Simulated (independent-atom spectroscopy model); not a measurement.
YbCuBi: calculated X-ray and electron spectroscopy data

Density 10.458 g/cm³ (from a DFT-relaxed cell); formula mass 446 g/mol; mass fractions Yb 38.8 %, Cu 14.3 %, Bi 46.9 %.

**Electron backscattering and penetration.** Monte Carlo simulation with 6000 electron tracks, free-atom Dirac elastic cross sections and the Joy-Luo stopping power; no straggling, secondaries or channelling.

Beam tilt 60° from the normal.

```
beam (keV)  backscatter coefficient  mean exit energy / beam energy  depth holding 99 % of tracks (nm)  median deposition depth (nm)  radius holding 90 % of exits (nm)
         3                     0.58                            0.77                                 53                            12                                 30
        15                     0.61                            0.82                                560                           140                                300
        30                     0.62                            0.83                               1600                           440                                880
```

**Microprobe k-ratios.** Simulated microprobe data: single-scattering Monte Carlo (8000 tracks, Dirac elastic cross sections, Joy-Luo stopping), k-ratios against notional pure-element standards, absorption on the way out, no fluorescence or Coster-Kronig feeding. H to Be give no line.

Beam 15 keV at normal incidence, take-off angle 40°.

```tsv
line	mass share (%)	k-ratio	k / mass fraction	escaping fraction	mean depth (nm)
Yb Lα	38.8	0.379	0.98	0.96	110
Cu Kα	14.3	0.174	1.22	0.97	110
Bi Mα	46.9	0.376	0.80	0.67	170
```

Run times: of two timed runs behind this (inputs of 6 atoms), the shorter needed 0.58 s of wall time and the longer 1.2 s, on one thread of Intel Xeon at 2.6 GHz (Ice Lake). The hosts were shared, so the times are rough.
